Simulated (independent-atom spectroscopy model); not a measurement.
**Photoelectron survey of Ta₆S**

Material: Ta₆S, density 15.36 g/cm³ (from a cell in the Crystallography Open Database). Simulated without chemical shifts from Dirac-Slater cross sections, dipole angular factors and TPP-2M paths; analyser transmission is flat. The TPP-2M gap parameter is set to 0, which shortens the paths if the solid is an insulator. Listed are full shells bound by more than 14 eV, with kinetic energy above 150 eV and area above 1 % of the strongest (a doublet is listed only if both partners pass the cuts on binding and kinetic energy, and then whole if its stronger partner passes 1 %); Auger lines and the 2s levels of N, O and F are left out, and shallow levels are bands in real solids.

Input settings:

```yaml
task: "xps"
elements: ["Ta", "S"]
counts: [6, 1]
density: 15.36   # g/cm^3
photon_energy: 1253.6   # eV
source_analyser_angle: 90   # deg
valence_electrons: 36
tpp_gap_parameter: 0.0   # eV
```

Conditions: photon energy 1253.6 eV, 90° between source and analyser.

```tsv
binding energy (eV)	assignment	relative intensity
21.6	Ta 4f7/2	71.7
23.5	Ta 4f5/2	56.3
32.7	Ta 5p3/2	9.5
42.2	Ta 5p1/2	4.2
69.7	Ta 5s	4.7
162.5	S 2p3/2	2.6
163.6	S 2p1/2	1.3
226.4	Ta 4d5/2	100.0
230.9	S 2s	3.2
237.9	Ta 4d3/2	66.9
400.9	Ta 4p3/2	47.0
463.4	Ta 4p1/2	17.5
563.4	Ta 4s	15.5
```

Q: How do the shares of the listed intensity compare with the atomic fractions?

A: Ta: 98.2 % of the intensity, 85.7 % of the atoms; S: 1.8 % of the intensity, 14.3 % of the atoms. Subshell cross sections and mean free paths differ from peak to peak.
